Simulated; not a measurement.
BIr:
```yaml
crystal:
  lattice:
    - [2.71356, 0.00000, 0.00000]
    - [0.00000, 2.71356, 0.00000]
    - [0.00000, 0.00000, 2.71356]
  atoms:
    - { symbol: Ir, position: [0.00000, 0.00000, 0.00000] }
    - { symbol: B, position: [0.50000, 0.50000, 0.50000] }
```

This is the PBEsol-relaxed structure.

Question: All from PBEsol in a plane-wave PAW code, unless another level is named. Predict the electronic character.

Answer: metallic (no gap).

Question: And the formation energy from the elements (no fitted shifts)?

Answer: 0.094 eV/atom.

Question: What about the density of states at the Fermi level?

Answer: 0.15 states/eV per atom (mean over ±0.08 eV).

Question: What about the gap with spin–orbit coupling?

Answer: none (metallic).

Space group Pm-3m (CsCl type). The cell is a constructed one: a structure type filled with these elements; neither database checked (COD, Materials Project) lists it. Whether it is the stable phase at ambient conditions was not checked. Symmetry was held in the PBEsol relaxation. At this level the phase is dynamically unstable (imaginary phonons). No spin polarisation was allowed. The references are the lowest solids computed at this level, not always the standard phases. Spin–orbit coupling is left out wherever it is not named.

Potentials: the earlier of the program's two PAW sets. The files were generated under PBE; for other functionals the program regenerates the frozen cores, and for LDA and PBEsol the local potential too.
